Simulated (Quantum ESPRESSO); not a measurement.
# AlTlClF3 (changed cell): field gradients at the nuclei

```yaml
crystal:
  lattice:
    - [3.71669, 0.00000, 0.00000]
    - [0.00000, 3.71669, 0.00000]
    - [0.00000, 0.00000, 7.39650]
  atoms:
    - { symbol: Al, position: [0.00000, 0.00000, 0.02508] }
    - { symbol: Tl, position: [0.50000, 0.50000, 0.45885] }
    - { symbol: Cl, position: [0.00000, 0.00000, 0.70849] }
    - { symbol: F, position: [0.00000, 0.00000, 0.26547] }
    - { symbol: F, position: [0.50000, 0.00000, 0.02105] }
    - { symbol: F, position: [0.00000, 0.50000, 0.02105] }
```
The cell was made here from a computed Materials Project entry: one of 4 F replaced by Cl, cell and atoms relaxed (PBE without dispersion, pw.x of a modified build of Quantum ESPRESSO, symmetry kept). The parent is AlTlF4 in P4/mmm; whether this form has been observed was not checked. The swapped cell is a model, not a known phase. Stability against distortions was not tested.

Computed: field gradients by the PAW reconstruction of the field gradient on a scalar-relativistic PBE ground state (Quantum ESPRESSO, JTH datasets), 25 Ha, k-mesh 6×6×4 through Γ.

```csv
site,site symmetry,Vzz (a.u.),η_Q,∣C_Q∣ (MHz)
Al (atom 1),4mm,-0.141,0.00,4.86 (²⁷Al)
Tl (atom 2),4mm,0.077,0.00,–
Cl (atom 3),4mm,0.978,0.00,18.8 (³⁵Cl)
F1 (atom 4),4mm,0.692,0.00,–
"F2 (atoms 5, 6)",2mm,1.392,0.01,–
```

Quadrupole moments taken as inputs (sizes, barn, from the tables of PySCF and pymatgen): ²⁷Al 0.1466, ³⁵Cl 0.0817.

Principal values are ordered |Vxx| ≤ |Vyy| ≤ |Vzz|, η = (Vxx − Vyy)/Vzz, and C_Q = eQVzz/h is given by its size. Cores are frozen. Against all-electron runs on small test molecules, this scheme's |Vzz| missed by −7 % on Al, −3 to −9 % on Cl, −6 to +4 % (−29 % in KF) on F. Tl had no test against all-electron runs. Spin–orbit coupling is left out, a limit on Tl.
